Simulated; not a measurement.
Consider the following.

Ag:
```xyz
6
Lattice="0.0000 3.7713 3.7713 3.7713 0.0000 3.7713 3.7713 3.7713 0.0000" Properties=species:S:1:pos:R:3 pbc="T T T"
Ag     5.6570     5.6570     5.6570
Ag     3.7713     3.7713     3.7713
Ag     2.8285     0.9428     2.8285
Ag     0.9428     0.9428     0.9428
Ag     0.9428     2.8285     2.8285
Ag     2.8285     2.8285     0.9428
```

This is the PBEsol-relaxed structure.

Problem. All from PBEsol in a plane-wave PAW code, unless another level is named. Give the density of states at the Fermi level.

Solution. 0.29 states/eV per atom (mean over ±0.08 eV).

Problem. Predict the gap with spin–orbit coupling.

Solution. none (metallic).

Space group Fd-3m. The start of the workflow was typed in or built on a structure type; neither database checked (COD, Materials Project) lists it. It is not the phase usual at ambient conditions (space group No. 225). The cell was relaxed with PBEsol under the symmetry of its start. At this level the phase is dynamically unstable (imaginary phonons). The run is not spin-polarised. Spin–orbit coupling is left out wherever it is not named.

Potentials: the earlier of the program's two PAW sets. The files were generated under PBE; for other functionals the program regenerates the frozen cores, and for LDA and PBEsol the local potential too.
